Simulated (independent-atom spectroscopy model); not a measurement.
Model calculation of the angle-resolved photoelectron peak ratio of a uniform film on a substrate, with effective attenuation lengths from TPP-2M inelastic mean free paths (nominal band gaps) corrected for elastic scattering by the single-scattering albedo, Dirac-Hartree-Slater cross sections, magic-angle geometry in the dipole approximation. Angles are from the surface normal. Film Ta (15.78 g/cm³) on Si (2.33 g/cm³), photon energy 5414.7 eV, peaks Ta 3d5/2 (film) and Si 1s (substrate).

Attenuation lengths: 3.81 nm for the film peak in the film, 3.72 nm for the substrate peak in the film and 6.42 nm in the substrate.

Q: The model is R = R∞·[1 − exp(−d/(L_f cos θ))]/exp(−d/(L_s cos θ)), with L_f and L_s the lengths of the film and substrate peaks in the film, and R∞ = 2.163 the ratio of the two bulk signals. How thick is the film?

```
emission angle (°)  film/substrate ratio
                 0                 0.190
                10                 0.193
                20                 0.203
                30                 0.221
                40                 0.251
                45                 0.273
                50                 0.303
                55                 0.342
```

A: d = 0.32 nm. At normal emission 1 − exp(−d/L_f) = 0.0805 and exp(−d/L_s) = 0.917, which gives R ≈ 0.190.
